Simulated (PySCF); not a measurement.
**Data sheet of C5H6O2 (SMILES O=C1C=CCOC1)**

**Molecular properties.** Dipole moment: 3.48 D (PBE/def2-TZVP, PySCF) [1]. Dipole moment: 3.62 D (r2SCAN/def2-TZVP, PySCF) [1]. Highest occupied level: -5.47 eV (PBE/def2-TZVP, PySCF) [1]. Highest occupied level: -5.76 eV (r2SCAN/def2-TZVP, PySCF) [1]. Mean static polarisability: 65.5 bohr³ (PBE/def2-TZVP, PySCF) [1]. Mean static polarisability: 64.2 bohr³ (r2SCAN/def2-TZVP, PySCF) [1]. Orbital gap: 2.73 eV (PBE/def2-TZVP, PySCF) [1]. Orbital gap: 3.17 eV (r2SCAN/def2-TZVP, PySCF) [1].

[1] gas phase, geometry B3LYP-D3(BJ)/def2-SVP.

Levels differ between rows, so values are not all on one footing.
